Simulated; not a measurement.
**AcSb in the rocksalt structure**

Level of theory: DFT, r²SCAN, scalar-relativistic, no spin polarisation; plane waves to 600 eV with PAW datasets, 10×10×10 k-mesh, Gaussian smearing of 0.05 eV; PAW files: the program's generated set soft_2.

```
Ac Sb
1.0
     0.00000    3.40284    3.40284
     3.40284    0.00000    3.40284
     3.40284    3.40284    0.00000
Ac Sb
1 1
Cartesian
  3.4028 3.4028 3.4028
  0.0000 0.0000 0.0000
```

This is a trial structure made by placing the elements on a prototype's sites, so it needn't be the stable form.

The run above is the reference. The same cell was run again with other input settings; several of them aren't fit for production, so the rows show the settings' effect and aren't properties of the material.

```tsv
keys changed	outcome	ΔE (meV/atom)	P (GPa)	gap on the mesh (eV)	cell moment (μB)	largest force component (eV/Å)	SCF iterations	rough core-seconds	new warnings
none (reference)	converged	0.0	0.0	0.10	–	0.000	–	–	–
scf.n_extra_bands: 4; scf.eigensolver.kind: "davidson"; basis.ecutwfc: 600 → "25.7 Ry"	converged	370.8	0.0	0.10	–	0.000	7	14	cutoff below recommended
hamiltonian.hubbard: {"sites": [{"species": "Ac", "l": "f", "u_eff": 4.0}], "double_counting": "fll"}	converged	–	1.1	metal	–	0.000	8	40	filled band counts differ across k points
hamiltonian.xc: "r2scan" → "pbe"	converged	–	-0.3	metal	–	0.000	8	14	–
scf.occupations.width: 0.05 → null; scf.occupations.method: "gaussian" → "tetrahedron"	converged	0.0	0.0	0.10	–	0.000	8	26	band table not solved further; tetrahedron derivatives may miss energy slope
accuracy: "high"	converged	0.0	0.0	0.10	–	0.000	9	30	–
```

These changes also left energy (to 0.1 meV/atom), pressure, gap, moment and forces as in the reference: basis.xc_grid: 4; accuracy: "medium" | scf.eigensolver.kind: "davidson"; basis.precision: "f64".

ΔE is the energy with the smearing extrapolated to zero. It is left out where the change alters the Hamiltonian or the spin treatment. The varied runs start from atomic densities (corrected by the program's trained start where that serves), with the default search for lower states unless a row changes it.

Problem. What happens with these changes: scf.n_extra_bands: 4; hamiltonian.xc: "r2scan" → "rpbe"?

Solution. outcome converged, P (GPa) 0.9, gap on the mesh (eV) metal, largest force component (eV/Å) 0.000, SCF iterations 7, rough core-seconds 12.

1 further run (cut off, refused for memory, with changed atoms or starts, or in doubt) is left out.

Of the reference: No spin–orbit coupling, a notable omission for heavy elements. Spin–orbit coupling shifts the heavy anion's p levels by more than this gap and may close it.

Hardware for the timed runs behind this: 2 threads of Arm Neoverse N1. The hosts were shared with other jobs. The program was a development build.
